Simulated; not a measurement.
## How far is this ZnSn2N3 from the hull?

Method: DFT PBE, scalar-relativistic, plane waves, PAW. All cells share a 420 eV cutoff and Γ-centred k meshes spaced about 0.3 Å⁻¹ or finer (0.25 for metals, 2π included). No spin polarisation.

Energies over the elements count from the elements' standard structures at the same level (N₂ as a molecule), with no fitted energy shifts. The references include grey tin.

Temperature and zero-point effects are left out. An odd number of electrons in the primitive cell allows no gap without spin; a larger cell or a magnetic state could open one.

The competitors are the elements and 6 reference phases of this chemical system (from databases or known types: Zn2Sn, Zn3N2, Zn3Sn, Zn3SnN, ZnSn2N2, ZnSnN2), relaxed at the same level; other known phases may be missing.

The candidate was reached from: a cell proposed by chemical analogy.

```yaml
crystal:
  lattice:
    - [-1.77263, 5.21395, 2.44821]
    - [1.77263, -5.21395, 2.44821]
    - [1.77263, 5.21395, -2.44821]
  atoms:
    - { symbol: Zn, position: [0.99118, 0.99118, 0.00000] }
    - { symbol: Sn, position: [0.66469, 0.00165, 0.66304] }
    - { symbol: Sn, position: [0.33861, 0.00165, 0.33696] }
    - { symbol: N, position: [0.08286, 0.24722, 0.83564] }
    - { symbol: N, position: [0.41158, 0.24722, 0.16436] }
    - { symbol: N, position: [0.76108, 0.26108, 0.50000] }
```

**Question.** Where does it stand against these competitors?

**Answer.** Not stable. Its formation energy is 0.245 eV/atom. The lowest competing mixture at this composition is this:

```
 phase  space group   source  share of atoms  ΔE_f (eV/atom)
    Zn            -  element          0.1667         -0.0039
    Sn            -  element          0.3333           0.000
N₂ gas            -  element          0.5000           0.000
```

The lowest database cell of Zn (-0.0039) lies slightly below the reference, hence the non-zero entry.

The mixture lies at -0.001 eV/atom, and the candidate lies 0.25 eV/atom above it. The candidate matches no cell in the subsets of the Crystallography Open Database and the Materials Project at hand. Such a cell could exist only far from equilibrium.
